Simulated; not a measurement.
SrZnIn$_{3}$ (space group I4mm)

```yaml
crystal:
  lattice:
    - [-2.29007, 2.29007, 6.00847]
    - [2.29007, -2.29007, 6.00847]
    - [2.29007, 2.29007, -6.00847]
  atoms:
    - { symbol: Sr, position: [0.00560, 0.00560, 0.00000] }
    - { symbol: Zn, position: [0.61353, 0.61353, 0.00000] }
    - { symbol: In, position: [0.74161, 0.24161, 0.50000] }
    - { symbol: In, position: [0.24161, 0.74161, 0.50000] }
    - { symbol: In, position: [0.39765, 0.39765, 0.00000] }
```

The volume is varied about the relaxed value V₀ at fixed cell shape. The atoms relax within the cell's symmetry.

All values below come from PBEsol (plane waves to 420 eV, PAW, scalar-relativistic). k mesh 14×14×14 (Γ-centred), Fermi-Dirac smearing 0.05 eV. The energy includes the smearing's −TS. Compression counts positive. With the shape held, the modulus is that of even scaling; a crystal free to change shape is softer. SrZnIn3 was relaxed with its symmetry unable to fall. This structure of SrZnIn3 comes from the Materials Project and wasn't matched to a measured cell, so whether it has been observed is unchecked. The zero of ΔE is the relaxed starting cell. The last digit holds for this mesh only.

```
V (Å³/atom)  ΔE (meV/atom)
-----------  -------------
22.688                46.0
23.108                30.8
23.528                19.0
23.948            withheld
24.369                 4.4
24.789                 1.1
25.209                 0.0
25.629                 1.0
26.049                 3.9
26.469                 8.4
26.889                14.5
27.309                22.0
27.730                30.7
```

Problem. Fit a third-order Birch-Murnaghan form (E₀, V₀, B₀, B₀′ free) to the given rows and predict ΔE at V = 23.948.

Solution. Least squares on the 12 given rows: ΔE = E₀ + (9V₀B₀/16)·y²·[2 + (B₀′ − 4)y], y = (V₀/V)^(2/3) − 1, with V₀ = 25.209 Å³/atom, B₀ = 47.28 GPa (160.2 GPa = 1 eV/Å³; the term in eV is multiplied by 1000), B₀′ = 5.05, E₀ = 0.00 meV/atom; root-mean-square residual 0.02 meV/atom. At 23.948 the fit gives 10.3 meV/atom; the calculation gives 10.3 meV/atom, the same to the digits shown. For the pressure the fit gives 2.8 GPa against the computed 2.8 GPa.

(A scan under strain: stresses follow from slopes of the energy per volume, elastic moduli from its curvatures.)
